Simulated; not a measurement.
**B2Ir, first-principles data**

B2Ir:
```
B2Ir
1.0
    3.09841     0.00000     0.00000
   -1.54920     2.68330     0.00000
    0.00000     0.00000     3.18187
Ir B
1 2
Direct
  0.00000   0.00000   0.00000
  0.33333   0.66667   0.50000
  0.66667   0.33333   0.50000
```

Space group P6/mmm (No. 191); conventional cell a = b = 3.0984 Å, c = 3.1819 Å, α = β = 90.00°, γ = 120.00°.

Method: plane-wave PAW PBEsol. The cell and atoms are relaxed at this level. Other levels are named where they apply.

### Cell and energy

```json
{
  "volume_per_atom": "8.82 Å³",
  "density": "13.42 g/cm³",
  "Formation energy from the elements (no fitted shifts)": "0.49 eV/atom"
}
```

### Electronic structure

```json
{
  "electronic_character": "metallic (no gap)",
  "Density of states at the Fermi level": "0.34 states/eV per atom (mean over ±0.08 eV)",
  "Gap with spin–orbit coupling": "none (metallic)"
}
```

### Mechanics

```json
{
  "Bulk modulus (Birch–Murnaghan fit)": "3080 kbar",
  "Pressure derivative B′": "4.4",
  "Elastic constants (relaxed ions, GPa)": "C11 = 407, C12 = 306, C13 = 248, C33 = 384, C44 = -47.5",
  "mechanical_stability": "unstable (C has a negative eigenvalue)"
}
```

### Phonons

```json
{
 "highest_zone_centre_frequency": "79.5 meV",
 "zone_centre_stability": "unstable, softest mode 181i cm⁻¹"
}
```

A made-up cell: these elements were put on the sites of a structure type; neither database checked (COD, Materials Project) lists it. Its standing as an ambient phase is unchecked. The cell was relaxed with PBEsol under the symmetry of its start. The run is not spin-polarised. As this level gives no gap, shear constants depend on the k-mesh and smearing (Fermi–Dirac, 0.1 eV here). As this level gives no gap, phonon frequencies hold no LO–TO term and depend on the k-mesh and smearing (Fermi–Dirac, 0.1 eV here). The references are the lowest solids computed at this level, not always the standard phases. Scalar-relativistic: spin–orbit coupling is off unless named, which matters more the heavier the elements.

Potentials: the earlier of the program's two PAW sets. The files were generated under PBE; for other functionals the program regenerates the frozen cores, and for LDA and PBEsol the local potential too.
